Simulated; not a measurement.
With PBEsol in a plane-wave PAW code, GaRu3C in the anti-perovskite structure (Pm-3m) relaxes to a = 3.978 Å. Ga has 12 nearest neighbours from 2.81 Å (cuboctahedral); C has 6 nearest neighbours from 1.99 Å (octahedral). Against the elements it lies at 0.056 eV/atom, with no fitted shifts.

Electronic character: metallic (no gap). Gap from PBEsol with spin–orbit coupling: none (metallic).

The bulk modulus is 275 GPa. The relaxed-ion elastic constants in GPa are C11 = 547, C12 = 140, C44 = 103. The elastic constants imply a Debye temperature near 522 K. The highest mode at Γ lies at 565 cm^-1.

The start of the workflow was typed in or built on a structure type; neither database checked (COD, Materials Project) lists it. Whether it is the stable phase at ambient conditions was not checked. Symmetry was held in the PBEsol relaxation; phonons show weakly imaginary modes. No spin polarisation was allowed. As this level gives no gap, shear constants depend on the k-mesh and smearing (Fermi–Dirac, 0.1 eV here). As this level gives no gap, phonon frequencies hold no LO–TO term and depend on the k-mesh and smearing (Fermi–Dirac, 0.1 eV here). The references are the lowest solids computed at this level, not always the standard phases. Scalar-relativistic: spin–orbit coupling is off unless named, which matters more the heavier the elements.

Potentials: the earlier of the program's two PAW sets. The files were generated under PBE; for other functionals the program regenerates the frozen cores, and for LDA and PBEsol the local potential too.
